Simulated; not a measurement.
GePd2:
```
CELL_PARAMETERS angstrom
      6.79230     0.00000     0.00000
     -3.39615     5.88231     0.00000
      0.00000     0.00000     3.47188
ATOMIC_POSITIONS crystal
  Ge 0.66667 0.33333 0.00000
  Ge 0.33333 0.66667 0.00000
  Ge 0.00000 0.00000 0.50000
  Pd 0.60885 0.00000 0.50000
  Pd 0.39115 0.39115 0.50000
  Pd 0.00000 0.60885 0.50000
  Pd 0.00000 0.26968 0.00000
  Pd 0.26968 0.00000 0.00000
  Pd 0.73032 0.73032 0.00000
```

Relaxed with PBE. Special points in fractions of this cell's reciprocal vectors: Γ (0.000, 0.000, 0.000); M (0.500, 0.000, 0.000); K (0.333, 0.333, 0.000); A (0.000, 0.000, 0.500); L (0.500, 0.000, 0.500); H (0.333, 0.333, 0.500).

Q: List the band energies nearest the Fermi level at these points for plane-wave PAW PBE.

A: In eV from the Fermi level; about four levels below and three above (degenerate sets whole), none deeper than 8.9 eV; points with the same levels are listed once.

```tsv
k	below	above
Γ	-1.45 -1.45 -1.36 -1.36	1.27 3.27 4.18 4.18
M	-1.34 -1.24 -0.73 -0.40	0.40 1.35 1.56
K	-1.24 -1.24 -1.18 -1.18 -0.84	1.27 1.58 1.58
A	-1.81 -1.81 -1.55 -0.77 -0.77	0.13 0.13 0.13
L	-1.42 -1.19 -1.17 -1.10	0.95 1.43 2.13
H	-1.31 -1.31 -1.25 -1.25	1.53 1.72 1.72
```

Space group P-62m. The first step of the workflow began from a Materials Project structure, measured or hypothetical; the Crystallography Open Database copy checked does not list it. Its standing as an ambient phase is unchecked. The cell was relaxed with PBE under the symmetry of its start; whether a distortion lowers the energy is not shown. The run is not spin-polarised. Spin–orbit coupling is left out wherever it is not named.

Potentials: the earlier of the program's two PAW sets.
